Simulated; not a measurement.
The cell whose phonons are given is a generated cell of WC: the first start was made by placing the elements on the sites of a structure type, and the end was not matched to a known phase here, so it may be hypothetical. Known forms of WC include space group No. 187.

Phonons of a relaxed structure of WC by density-functional perturbation theory (low response-accuracy setting, no LO–TO term) at Γ and zone-boundary points with q components 0 or ½ of the primitive reciprocal vectors. The numbers are results of PBEsol (plane waves to 420 eV, PAW, scalar-relativistic), not measurements. Γ-centred k-mesh 14×14×8, Fermi–Dirac smearing 0.05 eV. The values are rounded to 5 cm⁻¹; in metals and narrow-gap cells they move by 10 % and more with mesh and smearing.

```xyz
4
Lattice="2.8927 0.0000 0.0000 -1.4464 2.5052 0.0000 0.0000 0.0000 5.7166" Properties=species:S:1:pos:R:3 pbc="T T T"
W      0.0000     0.0000     0.0000
W      0.0000     0.0000     2.8583
C      0.0000     1.6701     1.4291
C      1.4464     0.8351     4.2874
```

Space group P6₃/mmc (No. 194), NiAs type.

```json
[
 {"q": "Γ", "wavenumbers (cm⁻¹; i marks imaginary)": "0 (×3), 165 (×2), 265, 440 (×2), 530, 560 (×2), 720"},
 {"q": "M (½, 0, 0)", "wavenumbers (cm⁻¹; i marks imaginary)": "145, 155, 165, 175, 210, 235, 525, 570, 610, 615, 695, 710"},
 {"q": "A (0, 0, ½)", "wavenumbers (cm⁻¹; i marks imaginary)": "120 (×4), 190 (×2), 515 (×4), 635 (×2)"},
 {"q": "L (½, 0, ½)", "wavenumbers (cm⁻¹; i marks imaginary)": "160 (×2), 185 (×2), 200 (×2), 555 (×2), 630 (×2), 665 (×2)"}
]
```

No instability shows at these points (nothing beyond 15i cm⁻¹, the threshold used here). Other wavevectors were not sampled, so this does not prove stability.

No spin polarisation in the result.
